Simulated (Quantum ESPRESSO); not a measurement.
```
Ca2Ge
1.0
    0.00000     3.55616     3.55616
    3.55616     0.00000     3.55616
    3.55616     3.55616     0.00000
Ca Ge
2 1
Cartesian
  5.33424   5.33424   5.33424
  1.77808   1.77808   1.77808
  0.00000   0.00000   0.00000
```

Cell and atoms were relaxed with PBEsol from Materials Project entry mp-1009755, within its symmetry.

### Question
What does PBE (stringent potentials; Quantum ESPRESSO, PseudoDojo norm-conserving, 124 Ry, no spin-orbit coupling) give for the electronic structure near the Fermi level?

### Answer
The PBE gap is direct, 0.53 eV at X. Another valence extremum on the path lies within 0.02 eV, too close to call. Spin-orbit splittings are left out.

The structure is a Materials Project entry; no match was found in the copy of COD used, and its stability was not checked.
